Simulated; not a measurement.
**Question.** Each is relaxed and computed with r²SCAN (plane waves, PAW). Which is the only one with a gap?
(A) Lu2C, R-3m (Lu on 6c, C on 3b)
(B) HfSi, Pnma (Hf on 4c, Si on 4c)
(C) VSi2, P6_222 (V on 3d, Si on 6j)
(D) SiO2, R-3m (Si on 3a, O on 6c)

**Answer.** D, SiO2, R-3m (Si on 3a, O on 6c). SiO2: gap 7.33 eV (indirect); Lu2C: metal; VSi2: metal; HfSi: metal. Hypothetical layered cell (CdCl2 type), not a known phase such as quartz: SiO2, R-3m (Si on 3a, O on 6c). Standing as an ambient phase not checked: Lu2C, R-3m (Lu on 6c, C on 3b); HfSi, Pnma (Hf on 4c, Si on 4c). Weakly bound layers, chains or molecules computed without a dispersion correction, so cells and soft constants are ill determined: SiO2, R-3m (Si on 3a, O on 6c). All cells were relaxed under the symmetry of their starts (and spin orders); stability against distortions was not tested throughout. Rows with no word on spin ran without spin polarisation. Spin–orbit coupling is left out wherever it is not named.

Potentials: the later of the program's two PAW sets.
